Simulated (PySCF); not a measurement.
## What different calculations give for CH4Si (SMILES C=[SiH2])

```
quantity                         value                    level  conditions
--------------------------  ----------  -----------------------  ----------
dipole moment                   0.79 D  B3LYP/def2-TZVPD, PySCF         [1]
dipole moment                   1.16 D     HF/def2-TZVPD, PySCF         [2]
dipole moment                   0.64 D    PBE/def2-TZVPD, PySCF         [1]
dipole moment                   0.64 D    PBE/def2-TZVPD, PySCF         [2]
highest occupied level        -6.41 eV  B3LYP/def2-TZVPD, PySCF         [1]
highest occupied level        -8.57 eV     HF/def2-TZVPD, PySCF         [2]
highest occupied level        -5.68 eV    PBE/def2-TZVPD, PySCF         [1]
highest occupied level        -5.68 eV    PBE/def2-TZVPD, PySCF         [2]
mean static polarisability  47.9 bohr³  B3LYP/def2-TZVPD, PySCF         [1]
mean static polarisability  47.1 bohr³     HF/def2-TZVPD, PySCF         [2]
mean static polarisability  48.4 bohr³    PBE/def2-TZVPD, PySCF         [1]
mean static polarisability  48.3 bohr³    PBE/def2-TZVPD, PySCF         [2]
orbital gap                    4.93 eV  B3LYP/def2-TZVPD, PySCF         [1]
orbital gap                   10.34 eV     HF/def2-TZVPD, PySCF         [2]
orbital gap                    3.56 eV    PBE/def2-TZVPD, PySCF         [1]
orbital gap                    3.56 eV    PBE/def2-TZVPD, PySCF         [2]
```

[1] gas phase, geometry r2SCAN-D4/def2-TZVP. [2] gas phase, geometry B3LYP-D3(BJ)/def2-TZVP.

Each value carries the errors of the level beside it; levels differ from row to row.
